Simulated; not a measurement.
Sc2CTe2:
```
CELL_PARAMETERS angstrom
      3.41759     0.00000     0.00000
     -1.70879     2.95972     0.00000
      0.00000     0.00000    40.00000
ATOMIC_POSITIONS crystal
  Te 0.33333 0.66667 0.41252
  Sc 0.66667 0.33333 0.46975
  C  0.00000 0.00000 0.50000
  Sc 0.33333 0.66667 0.53025
  Te 0.66667 0.33333 0.58748
```
The layer is periodic in x and y and isolated along z.

Relaxed with r²SCAN+D4. Special points in fractions of this cell's reciprocal vectors: Γ (0.000, 0.000, 0.000); M (0.500, 0.000, 0.000); K (0.333, 0.333, 0.000).

**Question.** List the band energies nearest the Fermi level at these points for the unnamed program at the r²SCAN+D4 level (PAW).

**Answer.** In eV from the Fermi level; about four levels below and three above (degenerate sets whole), none deeper than 8.9 eV; points with the same levels are listed once.

```
k                          below           above
-  -----------------------------  --------------
Γ        -3.71 -2.12 -1.46 -1.46  1.70 1.70 1.99
M        -2.16 -1.92 -1.67 -1.48  0.03 0.16 0.27
K  -2.45 -2.45 -1.90 -1.90 -1.44  1.85 2.72 2.72
```

Space group P-3m1 (M2XT2 MXene (fcc sites)-type). The layer was typed in or built on a layer type; whether it exists free-standing was not checked. Symmetry was held in the r²SCAN+D4 relaxation; whether a distortion lowers the energy is not shown. The run is not spin-polarised. Spin–orbit coupling is left out wherever it is not named.

Potentials: the later of the program's two PAW sets.
